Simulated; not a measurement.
Li:
Space group P6₃/mmc (No. 194); a = b = 2.9909 Å, c = 4.8951 Å, α = β = 90.00°, γ = 120.00°

```tsv
atom	site	symmetry	x	y	z
Li	2c	-6m2	0.3333	0.6667	0.2500
```

Relaxed with LDA.

Question: Decompose the optical modes at the zone centre into irreducible representations, and say which are infrared and Raman allowed.

Answer: Point group 6/mmm: Γ_opt = B1g + E2g. Infrared: none. Raman: E2g.

Question: Assign frequencies (DFPT, plane-wave PAW LDA).

Answer: E2g 125, B1g 329 cm⁻¹.

Subscripts of B labels follow the axes of the standard setting.

Space group P6_3/mmc (hcp (Mg type)). The first step of the workflow began from a Materials Project structure, measured or hypothetical; the Crystallography Open Database files this formula in space group No. 194, but the cells were not matched. It is not the phase usual at ambient conditions (space group No. 229). The LDA relaxation kept the symmetry of its start; of distortions, only those at the zone centre were tested. As this level gives no gap, phonon frequencies hold no LO–TO term and depend on the k-mesh and smearing (Fermi–Dirac, 0.1 eV here). Axis ratios of metals converge slowly with the k-mesh, so a and c are less sure than the volume.

Potentials: the earlier of the program's two PAW sets. The files were generated under PBE; for other functionals the program regenerates the frozen cores, and for LDA and PBEsol the local potential too.
